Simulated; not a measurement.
A run. Input:

Input:
```yaml
crystal:
  lattice:
    - [0.0, 2.4342629505, 2.4342629505]
    - [2.4342629505, 0.0, 2.4342629505]
    - [2.4342629505, 2.4342629505, 0.0]
  atoms:
    - { symbol: S, position: [0.25, 0.25, 0.25] }
    - { symbol: Be, position: [0.0, 0.0, 0.0] }
kpoints:
  mp_grid: { grid: [10, 10, 10] }
hamiltonian:
  xc: r2scan
  pseudopotentials: { kind: paw }
scf:
  occupations: { method: gaussian, width: 0.01 }
relax:
  f_tol: 0.01
  max_steps: 60
  cell: { stress_tol: 0.015 }
output: { eigenvalues: true }
```

Output (shortened):

```
Pseudopotential: S, paw, valence charge 6
Pseudopotential: Be, paw, valence charge 2
Functional definition: r2SCAN
Crystal: 2 atoms, lattice volume = 28.849 Å³
Basis set: ecut = 500 eV, 725 PW (Γ), exchange–correlation on 108×108×108 points (64 copies of the dense FFT grid, shifted against one another)
Bands: 8, of which v1, the nominal top of the filled ones, is band 4 counted from 1 (3 counted from 0)
Symmetry: 24 space group operations
Space group: F-43m (ITA 216), of the structure as read, at distance tolerance 3.1e-5 Å
k-points: 47 of 1000 (time reversal used)
SCF iter   1: F=—  HF=-1001.522909 eV  |F-HF|=—  |Δ(HF+E_count)|=         —  Δρ=4.77e-3  dr2=5.25e-3  dr2_τ=2.88e-2  ethr=1.77e-3  ⟨swp⟩=6.0  Hψ=3255  notcnv=0
preconditioner: auto → none
SCF iter   2: F=—  HF=-1001.595731 eV  |F-HF|=—  |Δ(HF+E_count)|=   7.28e-2  Δρ=3.07e-3  dr2=2.14e-3  dr2_τ=2.88e-5  ethr=6.57e-5  ⟨swp⟩=2.8  Hψ=1180  notcnv=0
SCF iter   3: F=—  HF=-1001.596323 eV  |F-HF|=—  |Δ(HF+E_count)|=   5.92e-4  Δρ=1.47e-3  dr2=9.12e-4  dr2_τ=3.73e-5  ethr=2.67e-5  ⟨swp⟩=2.1  Hψ=756  notcnv=0
SCF iter   4: F=—  HF=-1001.596285 eV  |F-HF|=—  |Δ(HF+E_count)|=   3.71e-5  Δρ=3.97e-4  dr2=6.66e-5  dr2_τ=6.46e-7  ethr=1.14e-5  ⟨swp⟩=2.9  Hψ=736  notcnv=0
SCF iter   5: F=—  HF=-1001.596293 eV  |F-HF|=—  |Δ(HF+E_count)|=   7.52e-6  Δρ=1.76e-5  dr2=4.22e-8  dr2_τ=5.50e-9  ethr=8.32e-7  ⟨swp⟩=2.0  Hψ=709  notcnv=0
SCF iter   6: F=-1001.596293 eV  HF=-1001.596293 eV  |F-HF|=1.67e-9  |Δ(HF+E_count)|=   1.80e-7  Δρ=3.64e-6  dr2=4.34e-9  dr2_τ=2.83e-10  ethr=5.27e-10  ⟨swp⟩=2.8  Hψ=1377  notcnv=0
SCF 1 converged in 6 iterations: F = -1001.596293 eV  dr2 = 4.34e-9
relax step   1: F+E_penalty+E_count = -1001.59629313 eV  Δ(F+E_penalty+E_count) = +0.000e0 eV  max|allowed force component| = 1.636e-16 eV/Å  Δτ_max = 0.0000 Å  P = +0.003 GPa  Ω = 28.849 Å³  (6 SCF iters, dr2 threshold 1.00e-7 eV, accepted)
Crystal: 2 atoms, lattice volume = 28.849 Å³
iter 1 solved again at ethr=3.82e-7 eV; its pass at ethr=3.10e-3 eV (dr2=3.06e-5 eV) is discarded
SCF iter   1: F=—  HF=-1001.596293 eV  |F-HF|=—  |Δ(HF+E_count)|=         —  Δρ=4.46e-6  dr2=6.51e-9  dr2_τ=4.55e-10  ethr=3.82e-7  ⟨swp⟩=2.7  Hψ=4264  notcnv=0
preconditioner: auto → none
SCF iter   2: F=—  HF=-1001.596293 eV  |F-HF|=—  |Δ(HF+E_count)|=   1.98e-7  Δρ=7.71e-7  dr2=1.06e-10  dr2_τ=8.15e-11  ethr=8.14e-11  ⟨swp⟩=3.1  Hψ=672  notcnv=0
SCF iter   3: F=—  HF=-1001.596293 eV  |F-HF|=—  |Δ(HF+E_count)|=  1.14e-10  Δρ=4.00e-7  dr2=1.06e-11  dr2_τ=4.13e-12  ethr=1.00e-12  ⟨swp⟩=6.0  Hψ=1442  notcnv=0
SCF iter   4: F=-1001.596293 eV  HF=-1001.596293 eV  |F-HF|=2.27e-13  |Δ(HF+E_count)|=  5.35e-11  Δρ=4.33e-8  dr2=2.95e-13  dr2_τ=1.16e-13  ethr=1.00e-12  ⟨swp⟩=5.0  Hψ=1317  notcnv=0
SCF 2 converged in 4 iterations: F = -1001.596293 eV  dr2 = 2.95e-13
relax step   2: F+E_penalty+E_count = -1001.59629313 eV  Δ(F+E_penalty+E_count) = -1.360e-9 eV  max|allowed force component| = 1.469e-16 eV/Å  Δτ_max = 0.0000 Å  P = +0.003 GPa  Ω = 28.849 Å³  stress off target by 3.33e-3 GPa  SCF on the basis re-selected at …
basis re-selected at this cell: Δ(F+E_penalty+E_count) = -1.360e-9 eV, ΔP =  0.000 GPa vs the last step
the relaxation is at rest under the 24 symmetry operations that the run kept from its start: a minimum is not shown …
SCF converged after 4 iterations
Stability not checked: this state was not tested for a lower state beside it, because too few of the mixer's solves of this state at the end of the SCF gave a …
Free energy (F): -1001.596293 eV
Harris-Foulkes:  -1001.596293 eV  (|F-HF|=2.27e-13)
Internal energy: -1001.596293 eV  (E = F + TS)
E sigma→0 (E₀):  -1001.596293 eV
Fermi energy:    6.793892 eV
--- Per-component energies (eV) ---
  E_band       = -2.451414
  E_kinetic    = 127.845501
  E_local      = -116.558954  (includes V_loc(G=0)·N_el)
  E_nonlocal   = 32.283603
  E_hartree    = 36.249950
  E_xc         = -111.194489
  E_vxc        = -117.426165  (∫ρ·V_xc dr)
  E_paw        = -670.424414  (= ΣΔE_a)
  E_vpaw       = -6.404501  (= ΣTr[D̂ρ^β])
  E_aug_tail   = 0.000001  (compensation charges beyond the density's cutoff)
  E_vtau       = 5.309205  (kinetic-family band-sum trace: ∫τ·v_τ [+ j·A + Jᵃ·Aᵃ] dr)
  E_ewald      = -299.675697
  E_core_change = -0.121794  (= ΣΔE_core)
  E_smearing   =  0.000000  (= −TS)
  E_closure    = 0.000000  (closes the sum)
  Σ components = -1001.596293   (vs F -1001.596293, Δ=0.00e0)
  [band-id]    e_kinetic+e_local+e_nonlocal+2·e_hartree+e_vxc+e_vpaw+e_augmentation_tail+e_vtau = -2.451411   (vs E_band -2.451414, Δ=3.62e-6)
--- Forces (eV/Å), atoms counted from 1 ---
  atom   1  S      0.00000000     0.00000000     0.00000000
  atom   2  Be     0.00000000     0.00000000     0.00000000
  max |Σ_I F_I| component: 2.98e-16 eV/Å
--- Stress (GPa, compression-positive) ---
        0.003332       0.000000       0.000000
        0.000000       0.003332       0.000000
        0.000000       0.000000       0.003332
  P = ⅓ Tr σ = 0.0033 GPa (0.033 kbar)
--- Band table (eV; the first three rows and the last of 47) ---
  k-point 0: bands = ["-9.2218", "4.9993", "4.9993", "4.9993", "11.2335", "11.2335", "11.2335", "11.5812"]
  k-point 1: bands = ["-9.1042", "4.1800", "4.8677", "4.8677", "11.2194", "11.4789", "11.4789", "12.4250"]
  k-point 2: bands = ["-8.7689", "2.5186", "4.5653", "4.5653", "11.1700", "11.9723", "11.9723", "14.1320"]
  k-point 46: bands = ["-6.9659", "0.4625", "1.2972", "1.7004", "11.3181", "12.8439", "14.9316", "15.3347"]
--- Relaxed structure (1 steps of the walk, 1 accepted, 1 SCFs on fresh bases) ---
  F+E_penalty+E_count = -1001.59629313 eV   max|allowed force component| = 1.469e-16 eV/Å   (the final SCF, on the basis selected at the relaxed cell)
  cell:  # Å, volume = 28.8491 Å³
    - [0.0, 2.4342629505, 2.4342629505]
    - [2.4342629505, 0.0, 2.4342629505]
    - [2.4342629505, 2.4342629505, 0.0]
  atoms:
    - { symbol: S, position: [0.25, 0.25, 0.25] }
    - { symbol: Be, position: [0.0, 0.0, 0.0] }
```

Cost: roughly 4 core-seconds on shared cores.

The r²SCAN relaxation kept the symmetry of its start.

Potentials: the later of the program's two PAW sets.

The program is a plane-wave DFT code.
